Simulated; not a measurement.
**How far is this Ti3Ge8Mo from the hull?**

Theory: DFT PBE, scalar-relativistic, plane waves, PAW. All cells share a 420 eV cutoff and Γ-centred k meshes spaced at most about 0.3 Å⁻¹ (about 0.25 or finer for metals, 2π included). No spin polarisation.

Formation energies are uncorrected and refer to the elements' standard structures at the same level.

Temperature and zero-point effects are left out.

The competitors are the elements and 12 reference phases of this chemical system (from databases or known types, among them Ge2Mo, Ge3Mo5, GeMo3, Ti3Ge, Ti5Ge3, Ti5Ge4, Ti6Ge5, TiGe), relaxed at the same level; other known phases may be missing.

The candidate was reached from: Ti/Mo ordered on a cell of Ge2Mo.

```
Ti Ge Mo
1.0
     3.42693   -8.57063    0.00000
     3.42693    8.57063    0.00000
     0.00000    0.00000    3.28737
Ti Ge Mo
3 8 1
Direct
  0.00000 0.00000 0.00000
  0.00000 0.50000 0.50000
  0.50000 0.00000 0.50000
  0.33347 0.66653 0.00000
  0.33487 0.17557 0.50000
  0.82443 0.66513 0.50000
  0.83195 0.16805 0.00000
  0.16805 0.83195 0.00000
  0.17557 0.33487 0.50000
  0.66513 0.82443 0.50000
  0.66653 0.33347 0.00000
  0.50000 0.50000 0.00000
```

The lowest competing mixture at this composition:

```csv
phase,space group,source,share of atoms,ΔE_f (eV/atom)
Ge2Mo,Pnma (No. 62),COD,0.2500,-0.162
TiGe2,Fddd (No. 70),COD,0.7500,-0.424
```

**Question.** What are the hull's energy here, the candidate's formation energy and its margin?

**Answer.** The hull lies at -0.358 eV/atom, the weighted sum of the last column. The candidate has -0.250 eV/atom, which is 108 meV/atom above it (109 meV/atom from unrounded values). The candidate matches no cell in the subsets of the Crystallography Open Database and the Materials Project at hand. It is metastable at best. Whether it is a true minimum wasn't tested by phonons.
